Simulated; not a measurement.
KInO2:
```yaml
crystal:
  lattice:
    - [1.67985, 0.96986, 6.16239]
    - [-1.67985, 0.96986, 6.16239]
    - [0.00000, -1.93972, 6.16239]
  atoms:
    - { symbol: K, position: [0.50000, 0.50000, 0.50000] }
    - { symbol: In, position: [0.00000, 0.00000, 0.00000] }
    - { symbol: O, position: [0.27108, 0.27108, 0.27108] }
    - { symbol: O, position: [0.72892, 0.72892, 0.72892] }
```

Relaxed with PBE. Special points in fractions of this cell's reciprocal vectors: Γ (0.000, 0.000, 0.000); T (0.500, 0.500, 0.500); H2 (0.817, 0.183, 0.500); H0 (0.500, -0.183, 0.183); L (0.500, 0.000, 0.000); S0 (0.342, -0.342, 0.000); S2 (0.658, 0.000, 0.342); F (0.500, 0.000, 0.500).

### Question
List the band energies nearest the valence-band maximum at these points for DFT-PBE with PAW potentials.

### Answer
In eV from the valence-band maximum; about four levels below and three above (degenerate sets whole), none deeper than 8.9 eV; points with the same levels are listed once.

```tsv
k	below	above
Γ	-0.55 -0.55 -0.29 -0.13 -0.13	2.10 5.82 6.16
T	-0.62 -0.62 -0.05 -0.05	3.21 4.97 5.95
H2	-2.38 -1.93 -0.27 -0.24	6.34 7.51 7.58
L	-1.69 -1.39 -0.11 0.00	5.62 5.81 7.01
S0	-2.35 -1.94 -0.32 -0.21	6.34 7.48 7.65
F	-1.59 -1.04 -0.45 -0.13	5.53 6.00 6.91
```

Space group R-3m. The workflow started from a Materials Project entry (that database holds measured and hypothetical structures alike); the Crystallography Open Database copy checked does not list it. Its standing as an ambient phase is unchecked. Symmetry was held in the PBE relaxation; its stability against distortions is not shown here. Scalar-relativistic: spin–orbit coupling is off unless named, which matters more the heavier the elements.

Potentials: the later of the program's two PAW sets.
